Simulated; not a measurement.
Ag:
```yaml
crystal:
  lattice:
    - [0.00000, 3.77133, 3.77133]
    - [3.77133, 0.00000, 3.77133]
    - [3.77133, 3.77133, 0.00000]
  atoms:
    - { symbol: Ag, position: [0.75000, 0.75000, 0.75000] }
    - { symbol: Ag, position: [0.50000, 0.50000, 0.50000] }
    - { symbol: Ag, position: [0.12500, 0.62500, 0.12500] }
    - { symbol: Ag, position: [0.12500, 0.12500, 0.12500] }
    - { symbol: Ag, position: [0.62500, 0.12500, 0.12500] }
    - { symbol: Ag, position: [0.12500, 0.12500, 0.62500] }
```

Relaxed with PBEsol. Special points in fractions of this cell's reciprocal vectors: Γ (0.000, 0.000, 0.000); X (0.500, 0.000, 0.500); U (0.625, 0.250, 0.625); K (0.375, 0.375, 0.750); L (0.500, 0.500, 0.500); W (0.500, 0.250, 0.750).

Q: List the band energies nearest the Fermi level at these points for DFT-PBEsol with spin–orbit coupling with PAW potentials.

A: In eV from the Fermi level; about four levels below and three above (degenerate sets whole), none deeper than 8.9 eV; points with the same levels are listed once.

```
k                    below                above
-  -----------------------  -------------------
Γ  -2.29 -2.29 -2.29 -2.29  0.27 0.27 1.74 1.74
X  -2.82 -2.82 -2.82 -2.82  0.04 0.04 0.04 0.04
U  -2.53 -2.53 -2.15 -2.15  0.38 0.38 0.56 0.56
L  -2.93 -2.93 -2.33 -2.33  0.57 0.57 1.43 1.43
W  -1.92 -1.92 -1.86 -1.86  3.31 3.31 3.31 3.31
```

Space group Fd-3m. The start of the workflow was typed in or built on a structure type; neither database checked (COD, Materials Project) lists it. It is not the phase usual at ambient conditions (space group No. 225). The PBEsol relaxation kept the symmetry of its start. At this level the phase is dynamically unstable (imaginary phonons). The run is not spin-polarised.

Potentials: the earlier of the program's two PAW sets. The files were generated under PBE; for other functionals the program regenerates the frozen cores, and for LDA and PBEsol the local potential too.
